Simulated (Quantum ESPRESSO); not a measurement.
**LiBH4 (changed cell): field gradients at the nuclei**

```yaml
crystal:
  lattice:
    - [6.39517, 0.00000, 0.00000]
    - [0.00000, 2.81584, 2.78950]
    - [0.00000, -2.81584, 2.78950]
  atoms:
    - { symbol: Li, position: [0.50000, 0.00548, 0.00548] }
    - { symbol: Li, position: [0.00000, 0.00548, 0.00548] }
    - { symbol: B, position: [0.75000, 0.51475, 0.98127] }
    - { symbol: B, position: [0.25000, 0.98127, 0.51475] }
    - { symbol: H, position: [0.59484, 0.52733, 0.16323] }
    - { symbol: H, position: [0.40516, 0.16323, 0.52733] }
    - { symbol: H, position: [0.90516, 0.52733, 0.16323] }
    - { symbol: H, position: [0.09484, 0.16323, 0.52733] }
    - { symbol: H, position: [0.75000, 0.72885, 0.77395] }
    - { symbol: H, position: [0.25000, 0.77395, 0.72885] }
    - { symbol: H, position: [0.75000, 0.25641, 0.81095] }
    - { symbol: H, position: [0.25000, 0.81095, 0.25641] }
```
The cell was made here from a computed Materials Project entry: H9 and its equivalents moved by 0.04 Å along (0.00, -0.76, -0.65), space group kept. The parent is LiBH4 in Ama2; whether this form has been observed was not checked. Stability against distortions was not tested.

Computed: field gradients by a PBE PAW density (pw.x of a modified build of Quantum ESPRESSO, JTH datasets) with the all-electron reconstruction of Petrilli and co-workers, 30 Ha, k-mesh 4×6×6 through Γ.

| site | site symmetry | Vzz (10²¹ V/m²) | η_Q | ∣C_Q∣ (MHz) |
|---|---|---|---|---|
| Li (atoms 1, 2) | 2 | under 0.2 | – | under 0.19 (⁷Li) |
| B (atoms 3, 4) | m | -0.36 | 0.04 | 0.35 (¹¹B) |
| H1 (atoms 5, 6, 7, 8) | 1 | 1.67 | 0.13 | 0.12 (²H) |
| H2 (atoms 9, 10) | m | 2.06 | 0.05 | 0.14 (²H) |
| H3 (atoms 11, 12) | m | 1.74 | 0.10 | 0.12 (²H) |

Quadrupole moments taken as inputs (sizes, barn, from the tables of PySCF and pymatgen): ⁷Li 0.0401, ¹¹B 0.0406, ²H 0.00286.

Principal values are ordered |Vxx| ≤ |Vyy| ≤ |Vzz|, η = (Vxx − Vyy)/Vzz, and C_Q = eQVzz/h is given by its size. Cores are frozen. Against all-electron runs on small test molecules, this scheme's |Vzz| missed by +19 % on B, −3 to +1 % on H.
